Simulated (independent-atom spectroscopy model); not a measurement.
## NaTiFeO₄: X-ray fluorescence

Material: NaTiFeO₄, density 4.119 g/cm³ (from a DFT-relaxed cell). Simulated primary fluorescence of a thick homogeneous sample (Sherman equation, xraylib cascade cross sections); no secondary enhancement or detector response. Only a fixed set of main lines is modelled (Kα, Kβ; from Sc Lℓ, Lη, Lα, Lβ1-4,6,15, Lγ1-3; from Gd Mα and Mβ, which are rough), and Siegbahn partners within 80 eV are merged at their weighted mean. Lines under 1 keV or 0.3 % are left out.

Conditions: 22.163 keV photons, incidence 45°, take-off 45° from the surface.

| energy (keV) | assignment | relative intensity | depth (μm) |
| --- | --- | --- | --- |
| 4.509 | Ti Kα1,2 | 34.2 | 13 |
| 4.932 | Ti Kβ1,3 | 5.6 | 16 |
| 6.400 | Fe Kα1,2 | 100.0 | 13 |
| 7.058 | Fe Kβ1,3 | 17.1 | 16 |

The depth is the 1/e sampling depth of each line in this geometry.

Problem. How do the shares of the listed intensity compare with the atomic fractions?

Solution. Fe: 74.6 % of the intensity, 14.3 % of the atoms; Ti: 25.4 % of the intensity, 14.3 % of the atoms. Excitation, fluorescence yield and absorption in the matrix differ from line to line. No peak is listed for Na, O (not excited, outside the range or under the cut).
